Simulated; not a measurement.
## How far is this AlCu3 from the hull?

Method: DFT PBE, scalar-relativistic, plane waves, PAW. All cells share a 420 eV cutoff and Γ-centred k meshes spaced at most about 0.3 Å⁻¹ (about 0.25 or finer for metals, 2π included). No spin polarisation.

The zero of energy is the elements' standard structures at the same level; no fitted shifts are applied.

All energies are static (0 K, no zero-point motion).

The competitors are the elements and 6 reference phases of this chemical system (from databases or known types: Al2Cu, Al3Cu, Al3Cu2, Al4Cu9, AlCu, AlCu3), relaxed at the same level; other known phases may be missing.

The candidate was reached from: Al and Cu ordered on bcc sites.

```
Al Cu
1.0
     4.11421    2.37534    0.86517
    -4.11421    2.37534    0.86517
     0.00000   -4.75068    0.86517
Al Cu
1 3
Cartesian
  0.0000 0.0000 0.0000
  0.0000 2.3753 0.8652
  -2.0571 -1.1877 0.8652
  2.0571 -1.1877 0.8652
```

Question: Where does it stand against these competitors?

Answer: Not the lowest form: another structure of the same formula lies lower. Its formation energy is -0.100 eV/atom. The lowest competing phase at this composition is this:

| phase | space group | source | share of atoms | ΔE_f (eV/atom) |
| --- | --- | --- | --- | --- |
| AlCu3 | Pmmn (No. 59) | Materials Project | 1.0000 | -0.192 |

The candidate lies 92 meV/atom above this phase. The candidate matches no cell in the subsets of the Crystallography Open Database and the Materials Project at hand. It is metastable at best. Whether it is a true minimum wasn't tested by phonons.
